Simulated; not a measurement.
Consider the following.

ZnGa$_{2}$Te$_{4}$:
```
CELL_PARAMETERS angstrom
     -3.00920     3.00920     5.95132
      3.00920    -3.00920     5.95132
      3.00920     3.00920    -5.95132
ATOMIC_POSITIONS crystal
  Zn 0.00000 0.00000 0.00000
  Ga 0.50000 0.50000 0.00000
  Ga 0.25000 0.75000 0.50000
  Te 0.39751 0.89430 0.02678
  Te 0.10570 0.13248 0.50321
  Te 0.86752 0.37073 0.97322
  Te 0.62927 0.60249 0.49679
```

This is the r²SCAN-relaxed structure.

Task: All from r²SCAN in a plane-wave PAW code, unless another level is named. Give the formation energy from the elements (no fitted shifts).

Result: -45 kJ/mol-atom.

Task: Next, the band gap?

Result: 1.49 eV (indirect).

Task: And the smallest direct gap on the standard path?

Result: 1.56 eV.

Task: And the valence-band maximum?

Result: at Γ.

Task: Next, the conduction-band minimum?

Result: at M.

Space group I-4. The first step of the workflow began from a Materials Project structure, measured or hypothetical; the Crystallography Open Database copy checked does not list it. Its standing as an ambient phase is unchecked. The r²SCAN relaxation kept the symmetry of its start; whether a distortion lowers the energy is not shown. The references are the lowest solids computed at this level, not always the standard phases. Spin–orbit coupling is left out wherever it is not named.

Potentials: the earlier of the program's two PAW sets.
